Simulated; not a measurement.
K2PdF6:
Space group P-3m1 (No. 164); a = b = 5.722 Å, c = 4.673 Å, α = β = 90.00°, γ = 120.00°

| atom | site | symmetry | x | y | z |
|---|---|---|---|---|---|
| K | 2d | 3m. | 0.6667 | 0.3333 | 0.2783 |
| Pd | 1a | -3m. | 0.0000 | 0.0000 | 0.0000 |
| F | 6i | .m. | 0.1622 | 0.3244 | 0.2235 |

Relaxed with PBEsol.

Give the optical modes at the zone centre with their infrared activity from DFPT, PBEsol in a plane-wave PAW code.

Transverse frequencies, without the LO–TO term; a row sums one degenerate level.

```tsv
ω (cm⁻¹)	degeneracy	IR ((D/Å)²/amu)	activity	symmetry
53	1	0.00	IR-inactive	A2g
79	1	2.27	IR	A2u
79	2	0.00	IR-inactive	Eg
94	1	0.00	IR-inactive	A1g
107	2	5.92	IR	Eu
116	2	0.00	IR-inactive	Eg
221	2	0.00	IR-inactive	Eg
232	2	0.01	IR-inactive	Eu
234	1	0.00	IR-inactive	A1g
240	1	0.00	IR-inactive	A1u
264	1	0.39	IR	A2u
283	2	0.40	IR	Eu
528	2	0.00	IR-inactive	Eg
555	1	0.00	IR-inactive	A1g
581	2	15.38	IR	Eu
583	1	6.09	IR	A2u
```

How high does the top mode go among those that the LO–TO term moves?

623 cm⁻¹ for q along x, 623 cm⁻¹ for q along y, 619 cm⁻¹ for q along z.

The workflow started from a Materials Project entry (that database holds measured and hypothetical structures alike); the Crystallography Open Database files this formula in space group No. 164, but the cells were not matched. Whether it is the stable phase at ambient conditions was not checked. The cell was relaxed with PBEsol under the symmetry of its start; of distortions, only those at the zone centre were tested. The run is not spin-polarised.

Potentials: the later of the program's two PAW sets.
